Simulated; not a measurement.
AlAs (wurtzite) was relaxed and computed twice (plane waves, PAW), once with PBE and once with PBEsol.

|  | run 1 | run 2 |
|---|---|---|
| cell | a = 4.042 Å, b = 4.042 Å, c = 6.642 Å, α = 90.00°, β = 90.00°, γ = 120.00° | a = 4.004 Å, b = 4.004 Å, c = 6.579 Å, α = 90.00°, β = 90.00°, γ = 120.00° |
| gap (eV) | 1.69 | 1.62 |
| ΔH_f (eV/atom) | -0.48 | -0.43 |
| B₀ by P(V) fit (GPa) | 67.0 | 72.0 |
| electron conductivity mass (mₑ) | 0.30 | 0.29 |

Which run used which functional?

Run 1 is PBE, run 2 is PBEsol.

Not the usual ambient phase: AlAs, wurtzite. All cells were relaxed under the symmetry of their starts (and spin orders); stability against distortions was not tested throughout. Scalar-relativistic: spin–orbit coupling is off unless named, which matters more the heavier the elements.

Potentials: the later of the program's two PAW sets.

The program is a plane-wave DFT code.

Formation energies count from the lowest solids of the elements computed at the same level, not from gases.
